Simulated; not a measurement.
Ti2B (R-3m), relaxed with r²SCAN+D4 (plane waves, PAW): a = b = 3.1971 Å, c = 14.3553 Å, α = β = 90.00°, γ = 120.00°.

- ΔH_f (eV/atom) = -0.32

Question: The same phase is relaxed and computed with PBE+D3(BJ) in the same code. What are the cell and these values now?

Answer: a = b = 3.165 Å, c = 14.142 Å, α = β = 90.00°, γ = 120.00°.

* **ΔH_f (eV/atom)**: -0.26

Typed or built starts, not in the databases checked: Ti2B, R-3m (Ti on 6c, B on 3a). All cells were relaxed under the symmetry of their starts (and spin orders); stability against distortions was not tested throughout. Named crystals with no word on spin ran without spin polarisation.

Potentials: the earlier of the program's two PAW sets. The files were generated under PBE; for other functionals the program regenerates the frozen cores, and for LDA and PBEsol the local potential too.

The program is a plane-wave DFT code.

Formation energies count from the lowest solids of the elements computed at the same level, not from gases.
